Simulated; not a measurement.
CuCl (zinc blende with a very slight rhombohedral distortion, R3m) at seven volumes, LDA in a plane-wave PAW code, shape and atoms relaxed at each. One row is withheld.

```
V (Å³/atom)  P (GPa)  gap on the k-mesh (eV)
-----------  -------  ----------------------
16.065          8.90                    0.87
16.595          5.38                    0.78
17.124          2.45                    0.70
17.654          0.00                    0.63
18.184         -2.04                    0.56
18.713         -3.74                    0.50
19.243             ?                       ?
```

Task: Fit the shown pressures and predict the withheld one.

Result: P = (3/2)B₀(x^(7/2) − x^(5/2))[1 + (3/4)(B′ − 4)(x − 1)] with x = (V₀/V)^(2/3). Least squares on the six rows gives V₀ = 17.654 Å³/atom, B₀ = 74.4 GPa, B′ = 5.04. At V = 19.243, x = 0.9442 and P = -5.16 GPa. The run itself gave -5.15 GPa.

Task: Do the same for the gap.

Result: A parabola in y = ln(V/V₀) gives E_g = 0.63 + (-2.3)y + (2)y² eV; at y = 0.0862 that is 0.45 eV. The run gave 0.45 eV.

Symmetry was held in the LDA relaxation; phonons on a q-mesh show no instability. No spin polarisation was allowed.

Potentials: the later of the program's two PAW sets.
